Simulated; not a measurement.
BaSi2:
```xyz
3
Lattice="4.0349 0.0000 0.0000 -2.0174 3.4943 0.0000 0.0000 0.0000 5.2031" Properties=species:S:1:pos:R:3 pbc="T T T"
Ba     0.0000     0.0000     0.0000
Si     2.0174     1.1648     2.9125
Si     0.0000     2.3295     2.2906
```

Relaxed with DFT-PBEsol with PAW potentials. Indices refer to the conventional cell of P-3m1, a = b = 4.0349 Å, c = 5.2031 Å, α = β = 90.00°, γ = 120.00°.

Q: Simulate the powder diffraction pattern (neutron, λ = 1.5401 Å; lines above 1 %) up to 2θ = 90°.

A: Simulated powder pattern, neutron, λ = 1.5401 Å (kinematic, ideal powder, no thermal factors, coherent scattering alone; the 30 strongest lines at most, above 1 %, up to 2θ = 90°):

```csv
2θ (°),d (Å),I/Imax (%),hkl
17.02,5.203,4.2,(0001)
30.79,2.901,100,(0 1 -1 1)+(1 0 -1 1)
34.43,2.602,19,(0002)
43.31,2.087,17,(1 0 -1 2)+(0 1 -1 2)
44.88,2.017,52,(1 1 -2 0)
48.33,1.881,3.6,(1 1 -2 1)
55.41,1.656,36,(2 0 -2 1)+(0 2 -2 1)
57.77,1.594,48,(1 1 -2 2)
59.43,1.554,33,(0 1 -1 3)+(1 0 -1 3)
64.13,1.450,9.3,(0 2 -2 2)+(2 0 -2 2)
72.60,1.301,1.5,(0004)
73.96,1.280,47,(1 2 -3 1)+(2 1 -3 1)
77.45,1.231,23,(2 0 -2 3)+(0 2 -2 3)
78.35,1.219,19,(1 0 -1 4)+(0 1 -1 4)
81.67,1.178,14,(2 1 -3 2)+(1 2 -3 2)
82.77,1.165,21,(3 0 -3 0)
85.29,1.137,1.6,(3 0 -3 1)+(0 3 -3 1)
89.56,1.093,7.1,(1 1 -2 4)
```

The workflow started from a Materials Project entry (that database holds measured and hypothetical structures alike); the Crystallography Open Database copy checked does not list it. COD files the formula under space group No. 62, 191, so this cell is another polymorph or a model. Whether it is the stable phase at ambient conditions was not checked. Symmetry was held in the PBEsol relaxation; of distortions, only those at the zone centre were tested. Spin–orbit coupling is left out wherever it is not named.

Potentials: the later of the program's two PAW sets.
